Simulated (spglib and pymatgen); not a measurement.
Film: AlV2C, P6₃/mmc (No. 194), a = b = 2.8876 Å, c = 13.1048 Å, α = β = 90.00°, γ = 120.00°.

Substrate: SrTiO3, Pm-3m (No. 221), a = b = c = 3.9127 Å, α = β = γ = 90.00°; face (001).

Task: Find a small coincidence cell for low-index faces of AlV2C on SrTiO3 (001), and its misfit.

Result: Several could match; the one computed here: lattice matching after Zur and McGill, cells up to 250 Å², about 3 % in length and 1 % in angle, strain as put on the film; geometry alone, chemistry at the interface ignored.

| film face | film meshes | substrate meshes | area (Å²) | side 1 (Å) | side 2 (Å) | angle (°) | strain 1 (%) | strain 2 (%) |
|---|---|---|---|---|---|---|---|---|
| (001) | 21 | 10 | 153.1 | 7.83 | 19.95 | 78.7 | +2.4 | -1.3 |
| (100) | 6 | 15 | 229.6 | 8.75 | 26.25 | 90.0 | +1.0 | +0.1 |
| (110) | none | – | – | – | – | – | – | – |
| (101) | 6 | 15 | 229.6 | 8.75 | 26.25 | 90.0 | +1.0 | -1.6 |

SrTiO3: Coordinates from mp-5229 of the Materials Project (computed, not measured).

The structure is the DFT-relaxed one (GGA, GGA+U or r2SCAN) of Materials Project entry mp-1025497. (spglib and pymatgen; tolerance 0.01 Å.)
